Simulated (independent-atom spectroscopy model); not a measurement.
## X-ray reflectivity of In / MgO

Calculated: specular X-ray reflectivity by Parratt recursion with Névot-Croce roughness and Henke factors; no beam divergence or background; θ is the grazing angle of incidence, not 2θ. Photon energy 8047.8 eV; layers from the top.

```
layer  density (g/cm³)  thickness (nm)  roughness of its top (nm)
   In             7.18            4.29                       0.28
  MgO             3.58       substrate                       0.92
```

(θ (°), log₁₀ R): (0.100, -0.03), (0.150, -0.04), (0.200, -0.06), (0.250, -0.10), (0.300, -0.49), (0.350, -0.76), (0.400, -0.96), (0.450, -1.14), (0.500, -1.32), (0.550, -1.50), (0.600, -1.67), (0.650, -1.85), (0.700, -2.03), (0.750, -2.22), (0.800, -2.41), (0.850, -2.60), (0.900, -2.79), (0.950, -2.96), (1.000, -3.12), (1.050, -3.25), (1.100, -3.34), (1.150, -3.41), (1.200, -3.46), (1.250, -3.50), (1.300, -3.54), (1.350, -3.59), (1.400, -3.63), (1.450, -3.69), (1.500, -3.75), (1.550, -3.82), (1.600, -3.89), (1.650, -3.96), (1.700, -4.04), (1.750, -4.11), (1.800, -4.19), (1.850, -4.26), (1.900, -4.33), (1.950, -4.39), (2.000, -4.45), (2.050, -4.51), (2.100, -4.56), (2.150, -4.62), (2.200, -4.67), (2.250, -4.72), (2.300, -4.77), (2.350, -4.83), (2.400, -4.88), (2.450, -4.93), (2.500, -4.98), (2.550, -5.03)

The reflectivity stays below one half from 0.3° on. Away from its ends the grid shows no minima deeper than 0.02 in log₁₀ R, and log₁₀ R is -5.0 at 2.55°.
